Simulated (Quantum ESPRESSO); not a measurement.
```
CELL_PARAMETERS angstrom
      3.72589     0.00000     0.00000
      0.00000     3.72589     0.00000
      0.00000     0.00000     8.74631
ATOMIC_POSITIONS crystal
  Lu 0.00000 0.50000 0.37604
  Lu 0.50000 0.00000 0.62396
  Br 0.50000 0.00000 0.18643
  Br 0.00000 0.50000 0.81357
  O  0.00000 0.00000 0.50000
  O  0.50000 0.50000 0.50000
```
The cell comes from the Materials Project (a computed structure). It is LuBrO in P4/nmm; whether this form has been observed was not checked. Stability against distortions was not tested. Forces on the atoms reach 2.02 eV/Å at this level. The layers lie 3.3 Å apart; this gap hangs on dispersion, and neither it nor the stacking was checked against the measured crystal. The run has no spin polarisation.

A lattice sum over point charges, one formal value an element (Lu +3, Br -1, O -2), with no Sternheimer factor, costs far less than a self-consistent run. Taken along the main axis of each site's self-consistent tensor, it gives:

```csv
site,"V along that axis, point charges (a.u.)"
"Lu (atoms 1, 2)",0.014
"Br (atoms 3, 4)",-0.013
"O (atoms 5, 6)",-0.003
```

Q: How do the values of PBE PAW (JTH datasets; density from pw.x of a modified build of Quantum ESPRESSO, gradients reconstructed from it by a script) compare?

A: 
| site | Vzz, PAW (a.u.) | PAW over point charges |
|---|---|---|
| Lu | 2.204 | 160 |
| Br | -0.824 | 65 |
| O | 0.096 | -28 |
Along that axis the sign differs on O.  Cores are frozen. Against all-electron runs on small test molecules, this scheme's |Vzz| missed by −5 % on Br, −2 to +6 % on O. Lu had no test against all-electron runs. Spin–orbit coupling is left out, a limit on Lu.
